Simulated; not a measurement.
AlSn$_{2}$Sb:
Space group R3m, hexagonal axes (No. 160); a = 4.5348 Å, b = 4.5348 Å, c = 22.0257 Å, α = 90.00°, β = 90.00°, γ = 120.00°

```
atom  site  symmetry       x       y       z
----  ----  --------  ------  ------  ------
Al      3a        3m  0.0000  0.0000  0.0083
Sb      3a        3m  0.0000  0.0000  0.8838
Sn      3a        3m  0.0000  0.0000  0.4935
Sn      3a        3m  0.0000  0.0000  0.3643
```
(The calculation used a cell of 4 atoms; values per cell refer to that cell.)

Relaxed with r²SCAN.

Which orbitals make up the states near the Fermi level in r²SCAN in a plane-wave PAW code?

Within 0.5 eV of the Fermi level: Sn 5p 47 %, Sb 5p 18 %, Al 3p 17 %, Sn 5s 10 %. Projections are on Löwdin-orthogonalised atomic valence shells; empty p or d shells of many metals are not among them.

Tabulate the density of states.

States/eV per cell of 4 atoms, in 0.25 eV bins, energy from the Fermi level.

```
E (eV)  total  Sn 5p  Sb 5p  Al 3p
------  -----  -----  -----  -----
-7.85    0.00   0.00   0.00   0.00
-7.60    0.00   0.00   0.00   0.00
-7.35    0.01   0.00   0.00   0.00
-7.10    1.85   0.22   0.33   0.19
-6.85    3.48   0.43   0.58   0.40
-6.60    1.06   0.14   0.19   0.08
-6.35    0.57   0.07   0.10   0.04
-6.10    0.40   0.05   0.07   0.02
-5.85    0.28   0.03   0.05   0.02
-5.60    0.37   0.09   0.06   0.02
-5.35    1.59   0.60   0.29   0.07
-5.10    1.38   0.51   0.26   0.09
-4.85    0.89   0.32   0.19   0.06
-4.60    0.73   0.26   0.18   0.05
-4.35    0.66   0.23   0.20   0.05
-4.10    1.01   0.38   0.42   0.05
-3.85    1.48   0.58   0.67   0.08
-3.60    2.09   0.88   0.79   0.19
-3.35    2.01   0.86   0.71   0.22
-3.10    2.89   1.26   0.95   0.44
-2.85    3.30   1.42   1.15   0.45
-2.60    4.14   1.82   1.44   0.49
-2.35    2.50   1.08   0.88   0.36
-2.10    2.41   1.08   0.76   0.41
-1.85    2.76   1.32   0.76   0.51
-1.60    2.33   1.15   0.50   0.51
-1.35    2.26   1.17   0.35   0.60
-1.10    1.96   1.03   0.26   0.56
-0.85    1.44   0.77   0.18   0.41
-0.60    0.99   0.55   0.11   0.28
-0.35    0.76   0.45   0.07   0.21
-0.10    0.45   0.24   0.06   0.10
0.15     0.47   0.18   0.11   0.04
0.40     0.81   0.29   0.22   0.04
0.65     1.17   0.42   0.34   0.06
0.90     2.05   0.74   0.58   0.14
1.15     2.41   0.87   0.69   0.18
1.40     1.77   0.65   0.41   0.22
1.65     1.92   0.77   0.34   0.26
1.90     2.36   0.96   0.33   0.35
2.15     2.39   0.89   0.29   0.41
2.40     3.08   1.23   0.46   0.43
2.65     3.63   1.54   0.62   0.47
2.90     3.58   1.56   0.69   0.44
3.15     2.93   1.21   0.52   0.42
3.40     2.65   1.06   0.48   0.45
3.65     2.64   1.00   0.40   0.58
3.90     2.68   0.92   0.33   0.70
4.15     2.63   0.86   0.30   0.64
4.40     2.81   0.87   0.26   0.66
4.65     2.19   0.56   0.20   0.50
```

The start of the workflow was typed in or built on a structure type; neither database checked (COD, Materials Project) lists it. Its standing as an ambient phase is unchecked. The cell was relaxed with r²SCAN under the symmetry of its start; its stability against distortions is not shown here. The volume moved by 33 % from the start of the relaxation. Spin–orbit coupling is left out wherever it is not named.

Potentials: the earlier of the program's two PAW sets. The files were generated under PBE; for other functionals the program regenerates the frozen cores, and for LDA and PBEsol the local potential too.
